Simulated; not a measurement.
MgS in space group P4/nmm (No. 129; Mg on 2c, S on 2a) at seven volumes, PBE+D3(BJ) (plane waves, PAW), shape and atoms relaxed at each. One row is withheld.

```json
[
 {"V (Å³/atom)": "22.542", "P (GPa)": "0.76", "gap on the k-mesh (eV)": "1.27"},
 {"V (Å³/atom)": "23.285", "P (GPa)": "0.45", "gap on the k-mesh (eV)": "1.39"},
 {"V (Å³/atom)": "24.028", "P (GPa)": "0.20", "gap on the k-mesh (eV)": "1.50"},
 {"V (Å³/atom)": "24.771", "P (GPa)": "0.00", "gap on the k-mesh (eV)": "1.61"},
 {"V (Å³/atom)": "25.514", "P (GPa)": "-0.17", "gap on the k-mesh (eV)": "1.72"},
 {"V (Å³/atom)": "26.257", "P (GPa)": "?", "gap on the k-mesh (eV)": "?"},
 {"V (Å³/atom)": "27.001", "P (GPa)": "-0.40", "gap on the k-mesh (eV)": "1.92"}
]
```

Question: Fit the shown pressures and predict the withheld one.

Answer: P = (3/2)B₀(x^(7/2) − x^(5/2))[1 + (3/4)(B′ − 4)(x − 1)] with x = (V₀/V)^(2/3). Least squares on the six rows gives V₀ = 24.759 Å³/atom, B₀ = 6.1 GPa, B′ = 6.21. At V = 26.257, x = 0.9616 and P = -0.30 GPa. The run itself gave -0.27 GPa; the difference is within the 0.05 GPa stress tolerance of the relaxations, so it says nothing against the fit.

Question: Do the same for the gap.

Answer: A parabola in y = ln(V/V₀) gives E_g = 1.61 + (3.6)y + (0)y² eV; at y = 0.0587 that is 1.82 eV. The run gave 1.83 eV.

The cell is a constructed one: a structure type filled with these elements; neither database checked (COD, Materials Project) lists it. COD files the formula under space group No. 225, so this cell is another polymorph or a model. Its standing as an ambient phase is unchecked. The PBE+D3(BJ) relaxation kept the symmetry of its start; its stability against distortions is not shown here.

Potentials: the later of the program's two PAW sets.
